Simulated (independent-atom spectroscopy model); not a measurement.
# Angle-resolved photoemission from 8.9 nm La on SiC

Model calculation of the angle-resolved photoelectron peak ratio of a uniform film on a substrate, with effective attenuation lengths from TPP-2M inelastic mean free paths (nominal band gaps) corrected for elastic scattering by the single-scattering albedo, Dirac-Hartree-Slater cross sections, magic-angle geometry in the dipole approximation. Angles are from the surface normal. Film La (5.82 g/cm³) on SiC (3.21 g/cm³), photon energy 5414.7 eV, peaks La 3p3/2 (film) and Si 1s (substrate).

Attenuation lengths: 5.90 nm for the film peak in the film, 5.03 nm for the substrate peak in the film and 5.94 nm in the substrate.

The ratio is R = R∞·[1 − exp(−d/(L_f cos θ))]/exp(−d/(L_s cos θ)), with L_f and L_s the first two lengths and R∞ = 0.7897 the ratio of the bulk signals, which holds the third.

```
emission angle (°)  film/substrate ratio
                 0                  3.61
                10                  3.74
                20                  4.15
                30                  5.03
                40                  6.85
                45                  8.51
                50                  11.2
                55                  16.0
```
